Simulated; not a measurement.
The relaxed structure here is a generated cell of Si3N4: the first start was made by a random draw of sites in a space group, and the end was not matched to a known phase here, so it may be hypothetical. Known forms of Si3N4 include space group No. 176.

A relaxed structure of Si3N4. These are r2SCAN (plane waves to 500 eV, PAW, scalar-relativistic) values and carry that method's errors.

```cif
data_N4Si3
_chemical_formula_sum 'N4 Si3'
_space_group_name_H-M_alt 'P 1'
_space_group_IT_number 1
_cell_length_a 5.12982
_cell_length_b 4.35782
_cell_length_c 4.35782
_cell_angle_alpha 64.628
_cell_angle_beta 90.000
_cell_angle_gamma 90.000
loop_
_space_group_symop_operation_xyz
  'x, y, z'
loop_
_atom_site_label
_atom_site_type_symbol
_atom_site_fract_x
_atom_site_fract_y
_atom_site_fract_z
_atom_site_occupancy
N1 N 0.23929 0.96114 0.47930 1
N2 N 0.76071 0.47930 0.96114 1
N3 N 0.23929 0.47930 0.96114 1
N4 N 0.76071 0.96114 0.47930 1
Si1 Si 0.00000 0.13639 0.13639 1
Si2 Si 0.50000 0.70297 0.70297 1
Si3 Si 0.00000 0.82054 0.82054 1
```

Problem. Find the space group and the Wyckoff positions (tolerance 0.01 Å).

Solution. Space group Amm2 (No. 38); a = 5.1298 Å, b = 4.6590 Å, c = 7.3659 Å, α = 90.00°, β = 90.00°, γ = 90.00°

```
atom  site  symmetry       x       y       z
----  ----  --------  ------  ------  ------
N       8f         1  0.2393  0.2591  0.2202
Si      2a       mm2  0.0000  0.0000  0.1364
Si      2b       mm2  0.5000  0.5000  0.2030
Si      2a       mm2  0.0000  0.0000  0.8205
```

Problem. Give the shortest distances between elements (the closest pairs, up to four, under 3.6 Å).

Solution. N–Si 1.75 Å; N–N 2.24 Å; Si–Si 2.33 Å.

```json
{
  "volume_per_atom": "12.57 Å³",
  "density": "2.65 g/cm³",
  "band_gap": "zero (metallic)",
  "Density of states at the Fermi level": "about 0.20 states/eV/atom (0.05 eV Fermi–Dirac broadening, 9×12×12 k-mesh)"
}
```

The run was not spin-polarised, so magnetism was not tested.

The run could not lose the symmetry of its start, so the end can be a saddle point.
